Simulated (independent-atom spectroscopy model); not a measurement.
# CoPdO₂: electron backscattering and penetration

Material: CoPdO₂, density 7.843 g/cm³ (from a cell in the Crystallography Open Database). Monte Carlo simulation with 6000 electron tracks, free-atom Dirac elastic cross sections and the Joy-Luo stopping power; no straggling, secondaries or channelling.

Input settings:

```yaml
task: "sem"
elements: ["Co", "Pd", "O"]
counts: [1, 1, 2]
density: 7.843   # g/cm^3
beam_energy: [3, 5, 25]   # keV
tilt: 30   # deg
```

Beam tilt 30° from the normal.

```
beam (keV)  backscatter coefficient  mean exit energy / beam energy  depth holding 99 % of tracks (nm)  median deposition depth (nm)  radius holding 90 % of exits (nm)
         3                     0.34                            0.70                                 57                            16                                 31
         5                     0.34                            0.71                                120                            36                                 66
        25                     0.37                            0.71                               1600                           490                                990
```

Run: 0.92 s of CPU time on 1 thread of Intel(R) Xeon(R) Processor @ 2.60GHz (shared host), peak memory 0.87 GiB.
